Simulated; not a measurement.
Question: NbB₂ in space group P6/mmm (No. 191; Nb on 1a, B on 2d) is relaxed with plane-wave PAW PBEsol. What lattice parameters of the conventional cell result?

Answer: a = 3.094 Å, c = 3.293 Å.

Question: Is it a metal or does it have a gap at this level?

Answer: No gap at this level.

The workflow started from a Materials Project entry (that database holds measured and hypothetical structures alike); the Crystallography Open Database files this formula in space group No. 191, but the cells were not matched. Its standing as an ambient phase is unchecked. The cell was relaxed with PBEsol under the symmetry of its start; of distortions, only those at the zone centre were tested. The run is not spin-polarised. Spin–orbit coupling is left out wherever it is not named.

Potentials: the later of the program's two PAW sets.
